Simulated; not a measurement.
An input for a plane-wave PAW code:

```yaml
crystal:
  lattice:
    - [2.2613211922, 1.305574399, 7.5679968219]
    - [-2.2613211922, 1.305574399, 7.5679968219]
    - [0.0, -2.6111487981, 7.5679968219]
  atoms:
    - { symbol: K, position: [0.5, 0.5, 0.5] }
    - { symbol: Ac, position: [0.0, 0.0, 0.0] }
    - { symbol: Se, position: [0.2601013136, 0.2601013136, 0.2601013136] }
    - { symbol: Se, position: [0.7398986864, 0.7398986864, 0.7398986864] }
basis:
  ecutwfc: 600
  ecutrho_ratio: 5
kpoints:
  mp_grid: { grid: [6, 6, 6] }
  band_path:
    path:
      - [[0.0, 0.0, 0.0], [0.5, 0.5, 0.5], [0.81349295, 0.18650705, 0.5]]
      - [[0.5, -0.18650705, 0.18650705], [0.5, 0.0, 0.0], [0.0, 0.0, 0.0], [0.34325353, -0.34325353, 0.0]]
      - [[0.65674647, 0.0, 0.34325353], [0.5, 0.0, 0.5], [0.0, 0.0, 0.0]]
    npoints: 14
hamiltonian:
  xc: pbesol
scf:
  occupations: { method: gaussian, width: 0.05 }
  n_extra_bands: 19
output:
  forces: true
  stress: true
  eigenvalues: true
  populations: true
  hubbard: { sites: [{ species: Ac, l: f }] }
  dos: { projected: true, de: 0.02, nscf_kmesh: { grid: [9, 9, 9] } }
  bader: false
  write_density: true
  write_potential: true
  elf: true
  volumetric_format: npy
```

Launched as:
```sh
dft run input.yaml --threads 4 --pin off --max-ram 4096MiB --backend cpu --events-out ev --progress --plain --runs-dir out
```

This is a trial structure made by placing the elements on a prototype's sites, so it needn't be the stable form.

**Question.** About how long does the run take on 4 threads of Arm Neoverse V1, with other jobs on the host, and how much memory does it need?

**Answer.** About 25 s, with a peak of 1.2 GiB.

What the program printed, in part:

```
scf.n_extra_bands = 19 over 31 filled bands (N_el = 62.0): the run solves 50 bands
Pseudopotentials: kind: paw
Pseudopotential: K, paw, valence charge 9, recommended cutoff 420 eV (normal), K.paw
Pseudopotential: Ac, paw, valence charge 21, recommended cutoff 590 eV (normal), Ac.paw
Pseudopotential: Se, paw, valence charge 16, recommended cutoff 420 eV (normal), Se.paw
Crystal: 4 atoms, lattice volume = 134.059 Å³
Basis set: ecut = 600 eV, 4447 PW (Γ), FFT grids on a1−a2, a2, −a2+a3, exchange–correlation on 90×144×90 points (8 copies of the dense FFT grid, shifted against one another)
Bands: 50, of which v1, the nominal top of the filled ones, is band 31 counted from 1 (30 counted from 0)
Symmetry: 12 space group operations
Space group: R-3m (ITA 166), of the structure as read, at distance tolerance 5.1e-5 Å
k-points: 32 of 216
Initial density: superposition of atomic densities (chi_scale 0.1, normalization cell, long waves kept (reshape's long-wave potential 0.01 eV rms))
Initial wavefunctions: pseudopotential atomic-orbital guess
Functional: x = pbesol(κ = 0.804, μ = 0.12346), c = pbesol(β = 0.046)
```

```
SCF iter   1: F=—  HF=-28233.483050 eV  |F-HF|=—  |Δ(HF+E_count)|=         —  Δρ=6.26e-2  dr2=1.16e1
SCF iter   2: F=—  HF=-28230.257559 eV  |F-HF|=—  |Δ(HF+E_count)|=    3.23e0  Δρ=2.07e-2  dr2=6.49e-1
SCF iter   3: F=—  HF=-28229.997021 eV  |F-HF|=—  |Δ(HF+E_count)|=   2.61e-1  Δρ=1.17e-2  dr2=1.65e-1
SCF iter   4: F=—  HF=-28229.940292 eV  |F-HF|=—  |Δ(HF+E_count)|=   5.67e-2  Δρ=2.27e-3  dr2=9.68e-3
SCF iter   5: F=—  HF=-28229.941833 eV  |F-HF|=—  |Δ(HF+E_count)|=   1.54e-3  Δρ=6.39e-4  dr2=6.94e-4
SCF iter   6: F=—  HF=-28229.942018 eV  |F-HF|=—  |Δ(HF+E_count)|=   1.85e-4  Δρ=2.90e-4  dr2=1.58e-4
SCF iter   7: F=—  HF=-28229.942180 eV  |F-HF|=—  |Δ(HF+E_count)|=   1.62e-4  Δρ=5.47e-5  dr2=5.72e-6
SCF iter   8: F=—  HF=-28229.942321 eV  |F-HF|=—  |Δ(HF+E_count)|=   1.41e-4  Δρ=1.51e-5  dr2=4.37e-7
SCF iter   9: F=-28229.942322 eV  HF=-28229.942322 eV  |F-HF|=1.70e-8  |Δ(HF+E_count)|=   5.75e-7  Δρ=3.18e-6  dr2=1.74e-8
```

```
SCF 1 converged in 9 iterations: F = -28229.942322 eV  dr2 = 1.74e-8
NSCF: frozen V_eff on 101 k-points
NSCF: frozen V_eff on 85 k-points
SCF converged after 9 iterations
Free energy (F): -28229.942322 eV
E sigma→0 (E₀):  -28229.942322 eV
Fermi energy:    7.765265 eV
--- Forces (eV/Å), atoms counted from 1 ---
  atom   1  K      0.00000000     0.00000000     0.00000000
  atom   2  Ac     0.00000000     0.00000000     0.00000000
  atom   3  Se     0.00000000     0.00000000     0.00561057
  atom   4  Se     0.00000000     0.00000000    -0.00561057
--- Stress (GPa, compression-positive) ---
       -0.031399       0.000000       0.000000
        0.000000      -0.031399       0.000000
        0.000000       0.000000      -0.044966
  P = ⅓ Tr σ = -0.0359 GPa (-0.359 kbar)
--- Löwdin populations: 4 sites ---
  site symbol       q [e]
     0      K      8.2722
     1     Ac     20.7730
     2     Se     16.4343
     3     Se     16.4343
--- Occupation matrices: 1 shell (Löwdin-built; ε = 2.00e-2, provisional) ---
  Ac1 f_5F -      Tr n = 0.2522  λ = 0.006 0.029 0.029 0.035 0.050 0.050 0.054
```

In short (PBEsol): pressure 0.0 GPa, gap on the mesh 2.38 eV, largest force component 0.006 eV/Å.

Total energies depend on the potentials used, so only differences within one code and one set of settings carry meaning.

Kohn–Sham gaps of semilocal functionals lie under measured ones, often by a third or more. These numbers lack spin–orbit coupling.
